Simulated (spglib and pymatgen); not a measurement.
Space group Pm-3m (No. 221); a = 3.253 Å, b = 3.253 Å, c = 3.253 Å, α = 90.00°, β = 90.00°, γ = 90.00°

```csv
atom,site,symmetry,x,y,z
Zr,1b,m-3m,0.5000,0.5000,0.5000
Cu,1a,m-3m,0.0000,0.0000,0.0000
```

Problem. How many optical modes are there at Γ, of which symmetry, and which show in IR and Raman spectra?

Solution. Point group m-3m, 2 atoms in the primitive cell, 6 modes. Γ = 2T1u. Acoustic: T1u. IR active: T1u. Raman active: none. Silent: none. (Labels as in phonopy's character tables, standard setting.)

Structure: Materials Project mp-2210, relaxed with DFT. Worked out with spglib and pymatgen to 0.01 Å.
